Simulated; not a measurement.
Heated and quenched cell Zn48O48

These are results of DFT, PBEsol, PAW, plane waves, not measurements.

Command:

```sh
dft run in.yaml --threads 11 --pin off --max-ram 161500MiB --runs-dir r --events-out ev --progress --plain --backend cuda --devices 0, --max-vram 75GiB
```

The input less its lattice and atoms:

```yaml
accuracy: low
kpoints:
  mp_grid: { grid: [1, 1, 1] }
hamiltonian:
  xc: pbesol
scf:
  occupations: { method: fermi_dirac, width: 0.1 }
md:
  ensemble: nvt_langevin
  timestep: 2.5
  n_steps: 600
  temperature: 3500
  temperature_schedule: [{ n_steps: 240, end_temperature: 3500 }, { n_steps: 360, end_temperature: 300 }]
  friction: 0.02
  initial_velocities: maxwell_boltzmann
  seed: 1
```

Start:

```xyz
96
Lattice="9.8836 0.0000 0.0000 0.0000 11.4126 0.0000 0.0000 0.0000 10.6376" Properties=species:S:1:pos:R:3 pbc="T T T"
Zn    1.7080    0.9316    2.6879
Zn    1.7290    0.9336    8.0782
Zn    9.7217    3.5780    2.6004
Zn    9.7707    3.7786    8.0026
Zn    4.9590    0.8774    2.7465
Zn    4.8727    0.8214    7.9700
Zn    3.2951    3.9899    2.7896
Zn    3.1266    3.9711    8.2379
Zn    1.8463    6.6980    2.7756
Zn    1.5344    6.5489    7.7994
Zn    9.7756    9.5170    2.7079
Zn    9.8594    9.3735    7.8243
Zn    8.1984    1.1973    2.6904
Zn    8.2941    0.8533    7.7501
Zn    6.8099    3.8106    2.7059
Zn    6.4044    3.9381    7.9635
Zn    4.8523    6.5105    2.7413
Zn    4.8909    6.5393    8.1150
Zn    3.1891    9.5473    2.9183
Zn    3.3618    9.6996    7.8288
Zn    8.2184    6.6741    3.1286
Zn    7.7900    6.6872    7.8907
Zn    6.7192    9.6549    2.7261
Zn    6.7204    9.6748    7.8665
Zn    9.7718    2.0669    5.5078
Zn    0.1063    2.0140   10.5909
Zn    3.3648    1.9170    5.5754
Zn    3.2870    1.9758   10.3515
Zn    1.4555    4.7214    5.1493
Zn    1.9318    4.5720    0.0083
Zn    0.0012    7.6538    5.4047
Zn    0.0323    7.5790    0.1263
Zn    6.3795    1.7747    5.2443
Zn    6.7384    1.7866   10.6085
Zn    4.7874    4.8454    5.2507
Zn    4.8253    4.7551   10.6362
Zn    3.3182    7.6468    5.1977
Zn    3.3473    7.6111   10.4966
Zn    1.5888   10.5629    5.4011
Zn    1.7416   10.6649   10.6159
Zn    8.2616    4.7524    5.0345
Zn    8.0740    5.0006   10.5438
Zn    6.3861    7.7486    5.4151
Zn    6.3557    7.1984   10.5695
Zn    5.1982   10.3556    5.0194
Zn    5.0150   10.5934    0.0195
Zn    8.4556   10.4286    4.9504
Zn    8.5020   10.4676   10.3536
O     0.2458    1.9884    2.0551
O     0.2120    1.7326    7.3343
O     3.2108    1.7544    2.1395
O     3.4242    1.8908    7.2579
O     1.5502    4.9221    2.1265
O     1.7006    4.9860    7.2426
O     9.7847    7.7532    2.0818
O     0.0888    7.6235    7.4248
O     6.2533    1.9886    2.0048
O     6.4954    2.0358    7.3375
O     4.9023    4.6322    1.7651
O     5.0189    4.7774    6.8654
O     3.4533    7.3996    1.9857
O     3.3910    7.7742    7.1709
O     1.4911   10.6199    1.8825
O     1.9221   10.5163    7.4570
O     8.3708    4.8788    1.8544
O     8.4781    4.4444    7.3418
O     6.6385    7.5537    1.8601
O     6.6515    7.5814    7.2316
O     4.9766   10.5989    2.0744
O     5.1317   10.6755    7.3202
O     8.3190   10.7899    2.4063
O     8.1898   10.4405    7.2846
O     1.3686    1.1877    4.4743
O     1.8153    0.7814    9.9863
O     9.7056    3.5928    4.7826
O     9.8346    3.5628    9.8573
O     4.8467    0.7884    4.6066
O     4.9514    1.0224    9.8935
O     3.3334    3.7116    4.6439
O     3.1815    3.6271    9.8821
O     1.6561    6.5423    4.5928
O     1.7651    6.6638    9.8561
O     9.8119    9.2503    4.4639
O     9.8400    9.6829   10.0341
O     8.2565    0.9263    4.5120
O     8.2902    1.0639   10.1404
O     6.4940    4.0745    4.5254
O     6.2789    3.6372   10.0690
O     4.8746    6.4896    4.4385
O     5.0172    6.7751    9.9616
O     3.3770    9.4140    4.8732
O     3.2451    9.2548   10.0690
O     8.3498    7.0760    4.5318
O     8.2383    6.6129    9.9173
O     6.5668    9.4954    4.6472
O     6.4725    9.6812   10.1160
```

Some of the steps:

| step | free energy without the kinetic part, less step 0 (eV) | temperature (K) | largest force component (eV/Å) |
| --- | --- | --- | --- |
| 0 | 0.000 | 3464 | 18.53 |
| 13 | 4.242 | 3202 | 9.11 |
| 26 | 3.078 | 2839 | 8.01 |
| 39 | 5.765 | 3261 | 5.24 |
| 52 | 12.837 | 3105 | 7.39 |
| 65 | 10.700 | 3313 | 7.00 |
| 78 | 15.498 | 3492 | 6.61 |
| 91 | 14.819 | 3678 | 6.58 |
| 104 | 20.578 | 2996 | 5.88 |
| 117 | 20.005 | 3109 | 9.54 |
| 130 | 20.948 | 3492 | 8.81 |
| 143 | 22.413 | 3830 | 9.32 |
| 156 | 24.620 | 3928 | 5.31 |
| 169 | 25.711 | 3357 | 5.59 |
| 182 | 23.011 | 3026 | 5.84 |
| 195 | 24.662 | 3681 | 8.20 |
| 208 | 27.182 | 3987 | 9.92 |
| 221 | 30.799 | 3763 | 6.67 |
| 234 | 31.241 | 3064 | 7.55 |
| 247 | 30.956 | 3641 | 6.53 |
| 260 | 32.959 | 3268 | 5.86 |
| 273 | 36.232 | 3069 | 6.36 |
| 286 | 36.418 | 3589 | 5.44 |
| 299 | 37.758 | 3661 | 8.32 |
| 312 | 36.152 | 3104 | 4.67 |
| 325 | 32.389 | 2682 | 5.09 |
| 338 | 33.160 | 2496 | 7.32 |
| 351 | 30.796 | 2238 | 6.17 |
| 364 | 27.427 | 2117 | 6.42 |
| 377 | 27.678 | 2304 | 5.91 |
| 390 | 26.862 | 2419 | 6.64 |
| 403 | 24.060 | 2272 | 7.92 |
| 416 | 22.423 | 2099 | 6.23 |
| 429 | 16.685 | 2302 | 3.44 |
| 442 | 17.921 | 1962 | 4.80 |
| 455 | 17.582 | 1668 | 3.95 |
| 468 | 14.691 | 1611 | 4.45 |
| 481 | 13.424 | 1803 | 5.04 |
| 494 | 11.321 | 1523 | 2.89 |
| 507 | 9.865 | 1315 | 4.31 |
| 520 | 6.929 | 1164 | 3.16 |
| 533 | 4.558 | 1155 | 2.54 |
| 546 | 3.954 | 1000 | 3.04 |
| 559 | 4.120 | 939 | 2.69 |
| 572 | 2.387 | 826 | 3.13 |
| 585 | 0.003 | 693 | 3.15 |
| 598 | -2.024 | 599 | 2.52 |

End:

```xyz
96
Lattice="9.8836 0.0000 0.0000 0.0000 11.4126 0.0000 0.0000 0.0000 10.6376" Properties=species:S:1:pos:R:3 pbc="T T T"
Zn    1.6551    1.0530    3.1849
Zn    1.4839    0.9215    8.3388
Zn    0.1001    4.0488    1.7811
Zn    9.6234    3.4088    7.3377
Zn    5.9636    0.4302    2.9877
Zn    4.8398    2.0161    7.6553
Zn    4.8651    2.7429    4.0843
Zn    2.1919    3.3011    9.7375
Zn    3.1364    7.4247    1.7341
Zn    1.8309    7.8301    4.6551
Zn    9.6487    9.5549    2.7922
Zn    8.7240    8.2740    8.4101
Zn    8.7895    1.2288    1.8734
Zn    8.5770   11.4086    7.7072
Zn    7.1865    3.7649    2.1357
Zn    6.9799    4.8241    6.9602
Zn    4.1747    4.9862    1.6916
Zn    4.2536    6.7556    7.2606
Zn    3.3996   10.3397    2.9221
Zn    1.3316    9.1641    8.5252
Zn    6.7907    7.0463    1.9656
Zn    0.2843    6.5507    7.0892
Zn    5.6518    9.6127    0.9228
Zn    5.9237    9.4281    8.0998
Zn    0.2292    2.1372    5.1382
Zn    8.2062    2.9934    9.3180
Zn    3.4131    0.4281    5.6896
Zn    3.6867    1.3814    0.9352
Zn    2.7344    3.9144    6.8133
Zn    2.1728    5.8316    9.4193
Zn    9.0565    7.1785    3.5908
Zn    0.1619    7.6652    0.4723
Zn    6.9701    2.1289    5.5293
Zn    6.6629    1.0675   10.2257
Zn    5.0337    5.9131    4.3050
Zn    5.3558    4.1760   10.1436
Zn    5.1655    8.5890    4.0404
Zn    3.8867    8.2906   10.1707
Zn    0.7238   10.1785    5.8135
Zn    1.3864   10.6698    0.3642
Zn    9.3469    4.6729    4.7959
Zn    9.2196    5.3881    9.5328
Zn    7.1686    7.4900    5.9161
Zn    6.6659    6.5512    9.7023
Zn    3.2316    9.1910    6.5319
Zn    4.0297   11.1164    9.0911
Zn    6.3079   11.0928    5.8259
Zn    8.1980   10.2758    0.0215
O     0.0719    2.1518    3.0007
O     9.6115    1.6436    8.3887
O     3.5284    1.1226    2.8141
O     2.8200    2.4088    8.0477
O     0.8592    4.4886    0.0972
O     3.4850    5.2391    8.1132
O     8.5291    7.8987    1.8166
O     1.8191    7.5767    6.4684
O     6.5235    2.2902    3.1154
O     8.1362    3.5021    6.0020
O     4.2691    4.3638    3.5047
O     6.3446    6.6072    7.6399
O     3.0629    9.3686    0.8923
O     6.5603    9.3502    6.2324
O     1.0586   10.8456    2.3169
O     1.9893   10.6395    7.5165
O     6.2429    5.2103    0.9419
O     9.0524    6.3915    5.6093
O     4.8322    7.1691    2.5762
O     9.4172    9.5357    7.2867
O     5.3750   10.0467    2.7577
O     6.1847    2.4088    9.0355
O     7.9884   10.8223    1.8339
O     7.2276   10.5975    8.8662
O     1.5875    0.7212    5.4139
O     2.4493    0.5842   10.1049
O     1.0496    3.6678    5.5960
O     0.6380    4.9687    8.0875
O     5.0761    0.7180    4.7531
O     5.1031    0.0251    0.2161
O     5.4499    3.2497    6.0382
O     3.8273    3.3727    0.5449
O     1.4985    7.3953    2.6901
O     1.5774    7.6391    9.6186
O     0.0241    8.9173    4.5256
O     0.0310    9.4268   10.3135
O     8.1158    0.6866    5.7247
O     8.0700    2.3413    0.5035
O     8.7099    4.8911    2.8846
O     7.7051    4.7075    8.8198
O     4.3103    7.2394    5.4068
O     3.5467    6.2541    0.2152
O     3.0399    9.6712    4.6634
O     4.2893    8.7297    8.2742
O     6.9143    6.9387    4.0749
O     8.5708    7.2449    9.7806
O     4.4758    0.2355    7.3988
O     5.9535    8.2869   10.2481
```

The run ended as planned.

Time: 18 min of wall time on one NVIDIA H100 with 11 processor threads, on a host shared with other runs; peak host memory 1.5 GiB.
